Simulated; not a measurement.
How far is this Sn4F from the hull?

These are results of DFT PBE, scalar-relativistic, plane waves, PAW, not measurements. All cells share a 420 eV cutoff and Γ-centred k meshes spaced at most about 0.3 Å⁻¹ (about 0.25 or finer for metals, 2π included). No spin polarisation.

Formation energies are uncorrected and refer to the elements' standard structures at the same level (F₂ as a molecule). The references include grey tin.

Temperature and zero-point effects are left out.

The competitors are the elements and 4 reference phases of this chemical system (from databases or known types: Sn3F8, SnF2, SnF3, SnF4), relaxed at the same level; other known phases may be missing.

The candidate was reached from: a relaxed cell, shaken at random and relaxed again.

```
CELL_PARAMETERS angstrom
5.06901 0.00000 0.00000
0.00000 9.28632 0.00000
-0.05731 0.00000 5.49387
ATOMIC_POSITIONS crystal
Sn 0.55173 0.84545 0.77559
Sn 0.44827 0.34546 0.72441
Sn 0.94634 0.13757 0.84208
Sn 0.05366 0.63757 0.65792
Sn 0.05366 0.86243 0.15792
Sn 0.94634 0.36243 0.34208
Sn 0.55173 0.65455 0.27559
Sn 0.44827 0.15454 0.22441
F 0.00000 0.00000 0.50000
F 0.00000 0.50000 0.00000
```

The lowest competing mixture at this composition:

| phase | space group | source | share of atoms | ΔE_f (eV/atom) |
| --- | --- | --- | --- | --- |
| Sn | - | element | 0.7000 | 0.000 |
| SnF2 | P2_12_12_1 (No. 19) | COD | 0.3000 | -2.266 |

**Question.** What are the hull's energy here, the candidate's formation energy and its margin?

**Answer.** The hull lies at -0.680 eV/atom, the weighted sum of the last column. The candidate has -0.468 eV/atom, which is 0.21 eV/atom above it. The candidate matches no cell in the subsets of the Crystallography Open Database and the Materials Project at hand. The margin is far too high for a likely synthesis.
